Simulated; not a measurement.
Zr (space group P6/mmm)

```xyz
3
Lattice="4.9239 0.0000 0.0000 -2.4620 4.2642 0.0000 0.0000 0.0000 3.0812" Properties=species:S:1:pos:R:3 pbc="T T T"
Zr     0.0000     0.0000     1.5406
Zr     0.0000     2.8428     0.0000
Zr     2.4620     1.4214     0.0000
```

The slice is a (-1 1 0 0) plane (indices of the conventional cell) through the point (0.333, 0.667, 0.000) (fractional), spanned by u = [001] and v = [110] in vectors of this cell: u (3.08 Å) and v (4.92 Å, at 90° to u). It covers one period; positions are fractions (u, v).

All values below come from LDA (plane waves to 420 eV, PAW, scalar-relativistic). k mesh 11×11×15. Near the nuclei the fields are pseudised (PAW); where an atom keeps semicore shells as valence, they peak there. The relaxation of Zr began in Ibam and ended in this group. This structure of Zr comes from the Materials Project and wasn't matched to a measured cell, so whether it has been observed is unchecked; the measured ambient cells at hand have space group No. 194 or 229. Zr is run without spin polarisation. Zr was relaxed with its symmetry unable to fall.

Three fields on this plane, each scaled to ten steps between its own extremes (0 low, 9 high; the total valence density on a logarithmic scale, the potential cut 8 eV below its top; x marks points blanked near nuclei; v = 0 in the bottom row):

Map A
```
|xxxxxx8421248xxxxx|
|xxxxxx7311137xxxxx|
|xxxxx952101259xxxx|
|xxxxx631000136xxxx|
|xxx9631000001369xx|
|987531000000013578|
|443211000000011234|
|222110000000001122|
|221100000000000112|
|221100000000000112|
|221110000000001112|
|222110000000001122|
|222110000000001122|
|222110000000001122|
|222110000000001122|
|222110000000001122|
|221110000000001112|
|221100000000000112|
|221100000000000112|
|222110000000001122|
|443211000000011234|
|987531000000013578|
|xxx9631000001369xx|
|xxxxx631000136xxxx|
|xxxxx952101259xxxx|
|xxxxxx7311137xxxxx|
|xxxxxx8421248xxxxx|
|xxxxxx9421249xxxxx|
```

Map B
```
|xxxxxx3001003xxxxx|
|xxxxxx2012102xxxxx|
|xxxxx400232004xxxx|
|xxxxx101353101xxxx|
|xxx3000357530003xx|
|331000258985200013|
|111113579997531111|
|333345789998754333|
|666666777877766666|
|777666655555666677|
|666554433333445566|
|555443222122234455|
|554332111111123345|
|444322110001122344|
|554332111111123345|
|555443222122234455|
|666554433333445566|
|777666655555666677|
|666666777877766666|
|333345789998754333|
|111113579997531111|
|331000258985200013|
|xxx3000357530003xx|
|xxxxx101353101xxxx|
|xxxxx400232004xxxx|
|xxxxxx2012102xxxxx|
|xxxxxx3001003xxxxx|
|xxxxxx4001004xxxxx|
```

Map C
```
|xxxxxx0035300xxxxx|
|xxxxxx0145410xxxxx|
|xxxxx003666300xxxx|
|xxxxx025777520xxxx|
|xxx0014788874100xx|
|000024689998642000|
|112457899999875421|
|555678899999887655|
|677788899999888777|
|777788888888888777|
|777777777777777777|
|777777766666777777|
|666666665556666666|
|666666655555666666|
|666666665556666666|
|777777766666777777|
|777777777777777777|
|777788888888888777|
|677788899999888777|
|555678899999887655|
|112457899999875421|
|000024689998642000|
|xxx0014788874100xx|
|xxxxx025777520xxxx|
|xxxxx003666300xxxx|
|xxxxxx0145410xxxxx|
|xxxxxx0035300xxxxx|
|xxxxxx0034300xxxxx|
```

Problem. Assign the maps to these fields: electron localisation function (ELF); valence electron density; electrostatic potential energy of an electron, from the cell's mean.

Solution. A is the valence electron density; B is the electron localisation function (ELF); C is the electrostatic potential energy of an electron, from the cell's mean.
